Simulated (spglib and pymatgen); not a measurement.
**Ca(MgBi)2: one structure**

An unreduced description of a crystal follows.

```
CELL_PARAMETERS angstrom
     -7.71285     2.96048     3.76131
     -0.00673     2.46187     4.07524
      8.01032     6.71343     4.30133
ATOMIC_POSITIONS crystal
  Bi 0.57046 0.16976 0.12026
  Bi 0.75349 0.98674 0.78693
  Ca 0.66197 0.07825 0.45359
  Mg 0.36765 0.37258 0.78693
  Mg 0.95630 0.78392 0.12026
```

Question: What is the symmetry of this crystal? Give space group, standard cell and sites.

Answer: Trigonal, point group -3m, Pearson symbol hP5; the primitive cell holds 5 atoms. Sites, in one of the equivalent choices of origin:

Space group P-3m1 (No. 164); a = 4.7611 Å, b = 4.7611 Å, c = 7.7286 Å, α = 90.00°, β = 90.00°, γ = 120.00°

```
atom  site  symmetry       x       y       z
----  ----  --------  ------  ------  ------
Ca      1a      -3m.  0.0000  0.0000  0.0000
Mg      2d       3m.  0.6667  0.3333  0.3723
Bi      2d       3m.  0.3333  0.6667  0.2418
```

The structure is the DFT-relaxed one (GGA, GGA+U or r2SCAN) of Materials Project entry mp-29208. By spglib and pymatgen, symprec 0.01 Å.
